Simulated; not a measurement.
**PaTl, relaxed from a CuAu-type start to space group Cmmm (read at 0.02 Å)**

The computed numbers are results of PBE+U (U_eff = 2 eV on Pa 5f), scalar-relativistic (collinear spin) in a plane-wave PAW code at 420 eV, 8×8×6 k-mesh, Gaussian smearing of 0.05 eV. The datasets are the program's generated set soft_2.

```
Pa Tl
1.0
     3.52070   -0.01308    0.00000
    -0.01308    3.52070    0.00000
     0.00000    0.00000    4.61643
Pa Tl
1 1
Direct
  0.00000 0.00000 0.00000
  0.50000 0.50000 0.50000
```

The start was a prototype's sites filled with these elements, not a measured cell.

Magnetic state: ferromagnetic, site spin moments Pa 1.17 μB.

The pressure at this geometry is -0.9 GPa.

Question: Which orbitals carry the states at the Fermi level, and how many states are there?

Answer: Within 0.1 eV of it: Pa 6d 46 %, Pa 5f 30 %, Tl 6p 18 % (shares among the projected shells; no valence p shell of Pa is among them). The density of states at the Fermi level is about 2.3 states/eV per cell, averaged over 0.3 eV.

Density of states (tetrahedra, averaged over 0.3 eV; states/eV per cell of 2 atoms; energy in eV from the Fermi level; projections on Löwdin-orthogonalised atomic orbitals, summed over sites):

```csv
E,total,Pa 5f up,Pa 5f down,Pa 6d up,Pa 6d down,Tl 6p
-5.80,0.6,0.0,0.0,0.1,0.1,0.0
-5.50,0.5,0.0,0.0,0.1,0.1,0.0
-5.20,0.2,0.0,0.0,0.0,0.0,0.0
-4.90,0.1,0.0,0.0,0.0,0.0,0.0
-4.60,0.0,0.0,0.0,0.0,0.0,0.0
-4.30,0.0,0.0,0.0,0.0,0.0,0.0
-4.00,0.0,0.0,0.0,0.0,0.0,0.0
-3.70,0.1,0.0,0.0,0.0,0.0,0.0
-3.40,0.2,0.0,0.0,0.0,0.0,0.1
-3.10,0.3,0.0,0.0,0.1,0.0,0.1
-2.80,0.6,0.0,0.0,0.2,0.1,0.2
-2.50,1.2,0.0,0.0,0.3,0.2,0.4
-2.20,1.9,0.1,0.0,0.5,0.3,0.7
-1.90,2.0,0.2,0.0,0.4,0.5,0.7
-1.60,1.9,0.4,0.0,0.4,0.4,0.5
-1.30,3.2,1.4,0.1,0.7,0.4,0.5
-1.00,2.6,0.8,0.1,0.7,0.4,0.5
-0.70,2.2,0.5,0.1,0.6,0.4,0.5
-0.40,2.1,0.3,0.1,0.5,0.7,0.4
-0.10,2.4,0.5,0.2,0.6,0.5,0.4
0.20,1.9,0.3,0.3,0.2,0.7,0.3
0.50,2.7,1.4,0.2,0.4,0.3,0.2
0.80,5.6,4.0,0.6,0.5,0.2,0.1
1.10,10.1,5.8,2.8,0.4,0.7,0.2
1.40,7.9,1.8,5.1,0.2,0.5,0.2
1.70,9.3,3.6,4.4,0.4,0.3,0.3
```

Open d and f shells can converge to several self-consistent states; this is the one that the run reached. For elements this heavy, spin–orbit coupling would shift levels and gaps; it isn't included here. Site moments are of spin, integrated over atomic spheres. The moments were started parallel, and the real magnetic order may be another.

Time and hardware: of two timed runs behind this (inputs of 2 atoms), the shorter needed 17 s of wall time and the longer 44 s, on 2 threads (processor not recorded). Among them: PBE+U single point, 17 s. The program was a development build.
